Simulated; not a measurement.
Data:

TeMo:
Space group Pm-3m (No. 221); a = b = c = 3.2951 Å, α = β = γ = 90.00°

```csv
atom,site,symmetry,x,y,z
Mo,1a,m-3m,0.0000,0.0000,0.0000
Te,1b,m-3m,0.5000,0.5000,0.5000
```

This is the PBEsol-relaxed structure.

Q: All from PBEsol (plane waves, PAW), unless another level is named. Give the highest zone-centre frequency.

A: 147 cm⁻¹.

Q: Predict the Hill bulk and shear moduli.

A: 174 and 113 GPa.

The start of the workflow was typed in or built on a structure type; neither database checked (COD, Materials Project) lists it. Whether it is the stable phase at ambient conditions was not checked. The cell was relaxed with PBEsol under the symmetry of its start; of distortions, only those at the zone centre were tested. No spin polarisation was allowed. Its formation energy is positive at this level, so the cell may be metastable or incomplete. As this level gives no gap, shear constants depend on the k-mesh and smearing (Fermi–Dirac, 0.1 eV here). As this level gives no gap, phonon frequencies hold no LO–TO term and depend on the k-mesh and smearing (Fermi–Dirac, 0.1 eV here). Spin–orbit coupling is left out wherever it is not named.

Potentials: the earlier of the program's two PAW sets. The files were generated under PBE; for other functionals the program regenerates the frozen cores, and for LDA and PBEsol the local potential too.
